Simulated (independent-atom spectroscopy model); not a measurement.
## X-ray reflectivity of TaN / VO₂ / Zr / InP

Calculated: specular X-ray reflectivity by Parratt recursion with Névot-Croce roughness and Henke factors; no beam divergence or background; θ is the grazing angle of incidence, not 2θ. Photon energy 6930.3 eV; layers from the top.

| layer | density (g/cm³) | thickness (nm) | roughness of its top (nm) |
| --- | --- | --- | --- |
| TaN | 12.18 | 11.9 | 0.5 |
| VO₂ | 4.28 | 46 | 0.16 |
| Zr | 5.92 | 5.14 | 0.81 |
| InP | 4.81 | substrate | 0.45 |

(θ (°), log₁₀ R): (0.070, -0.01), (0.090, -0.01), (0.110, -0.02), (0.130, -0.02), (0.150, -0.02), (0.170, -0.03), (0.190, -0.03), (0.210, -0.04), (0.230, -0.04), (0.250, -0.05), (0.270, -0.05), (0.290, -0.06), (0.310, -0.06), (0.330, -0.07), (0.350, -0.08), (0.370, -0.09), (0.390, -0.10), (0.410, -0.12), (0.430, -0.14), (0.450, -0.16), (0.470, -0.19), (0.490, -0.24), (0.510, -0.28), (0.530, -0.35), (0.550, -0.47), (0.570, -0.60), (0.590, -0.73), (0.610, -0.99), (0.630, -1.34), (0.650, -1.54), (0.670, -1.84), (0.690, -2.02), (0.710, -1.68), (0.730, -1.58), (0.750, -1.60), (0.770, -1.51), (0.790, -1.44), (0.810, -1.48), (0.830, -1.58), (0.850, -1.63), (0.870, -1.67), (0.890, -1.81), (0.910, -2.02), (0.930, -2.19), (0.950, -2.37), (0.970, -2.67), (0.990, -3.02), (1.010, -3.10), (1.030, -2.99), (1.050, -2.79)

The reflectivity stays below one half from 0.53° on. Away from its ends the grid shows 2 minima deeper than 0.02 in log₁₀ R, and log₁₀ R is -2.8 at 1.05°.
